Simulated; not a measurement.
The relaxed structure here is a generated cell of ZrSe2: the first start was made by a random draw of sites in a space group, and the end was not matched to a known phase here, so it may be hypothetical. Known forms of ZrSe2 include space group No. 164.

One stationary structure of ZrSe$_{2}$. Space group Amm2 (No. 38). Computed with PBEsol (plane waves to 420 eV, PAW, scalar-relativistic).

Space group Amm2 (No. 38); a = 3.7763 Å, b = 3.4932 Å, c = 9.9516 Å, α = 90.00°, β = 90.00°, γ = 90.00°

```json
[
 {"atom": "Se", "site": "2b", "symmetry": "mm2", "x": "0.5000", "y": "0.5000", "z": "0.1479"},
 {"atom": "Se", "site": "2a", "symmetry": "mm2", "x": "0.0000", "y": "0.0000", "z": "0.3554"},
 {"atom": "Zr", "site": "2b", "symmetry": "mm2", "x": "0.5000", "y": "0.5000", "z": "0.4521"}
]
```
(The calculation used a cell of 3 atoms; values per cell refer to that cell.)

| Item | Value |
|---|---|
| Volume per atom | 21.88 Å³ |
| Band gap | no gap (metallic) |
| Density of states at the Fermi level | about 0.18 states/eV/atom (0.05 eV Fermi–Dirac broadening, 12×14×14 k-mesh) |
| Shortest distances | Se–Zr 2.62 Å; Se–Se 3.30 Å; Zr–Zr 3.49 Å |
| k-mesh | 12×14×14 |

Band energies at high-symmetry points (eV from the Fermi level; labels of this space group; no spin-orbit coupling), from −5 eV up to 3.7 eV:

| point | energies |
|---|---|
| Γ | -2.69 -2.40 -1.59 -0.62 -0.14 0.54 1.71 2.73 3.42 |
| Y | -3.65 -2.83 -2.81 -1.54 -1.09 -0.99 -0.64 1.69 2.61 3.65 |
| C0 | -3.93 -3.42 -2.86 -1.34 -0.51 1.85 1.92 2.79 3.22 |
| Σ0 | -3.93 -3.42 -2.86 -1.34 -0.51 1.85 1.92 2.79 3.22 |
| Z | -4.69 -3.37 -3.21 -2.51 -2.44 -1.47 1.91 2.39 2.55 |
| A0 | -4.98 -4.72 -3.50 -3.25 -2.54 -0.57 1.05 2.63 3.03 |
| E0 | -4.98 -4.72 -3.50 -3.25 -2.54 -0.57 1.05 2.63 3.03 |
| T | -4.90 -2.49 -1.30 -0.88 0.42 0.80 2.23 2.44 3.18 |

The calculation was run without spin polarisation, so magnetism was not tested.

It was reached from a disturbed copy of a P4/mmm (No. 123) cell, against which it lies -0.74 eV/atom.
